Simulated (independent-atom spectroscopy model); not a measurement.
# X-ray reflectivity of Ru / SiO₂

Simulated: specular X-ray reflectivity by Parratt recursion with Névot-Croce roughness and Henke factors; no beam divergence or background; θ is the grazing angle of incidence, not 2θ. Photon energy 8047.8 eV; layers from the top.

| layer | density (g/cm³) | thickness (nm) | roughness of its top (nm) |
| --- | --- | --- | --- |
| Ru | 11.9 | 13.4 | 0.47 |
| SiO₂ | 2.2 | substrate | 0.22 |

(θ (°), log₁₀ R): (0.100, -0.01), (0.150, -0.02), (0.200, -0.03), (0.250, -0.04), (0.300, -0.06), (0.350, -0.08), (0.400, -0.12), (0.450, -0.20), (0.500, -0.47), (0.550, -1.33), (0.600, -1.52), (0.650, -1.20), (0.700, -1.33), (0.750, -1.82), (0.800, -3.01), (0.850, -2.36), (0.900, -1.98), (0.950, -1.98), (1.000, -2.23), (1.050, -2.87), (1.100, -4.20), (1.150, -2.89), (1.200, -2.58), (1.250, -2.57), (1.300, -2.80), (1.350, -3.39), (1.400, -6.41), (1.450, -3.51), (1.500, -3.12), (1.550, -3.06), (1.600, -3.22), (1.650, -3.67), (1.700, -4.92), (1.750, -4.21), (1.800, -3.65), (1.850, -3.50), (1.900, -3.58), (1.950, -3.89), (2.000, -4.59), (2.050, -4.90), (2.100, -4.20), (2.150, -3.95), (2.200, -3.94), (2.250, -4.13), (2.300, -4.56), (2.350, -5.12), (2.400, -4.73), (2.450, -4.39), (2.500, -4.30), (2.550, -4.39)

The reflectivity stays below one half from 0.5° on. Away from its ends the grid shows 7 minima deeper than 0.02 in log₁₀ R, and log₁₀ R is -4.4 at 2.55°.
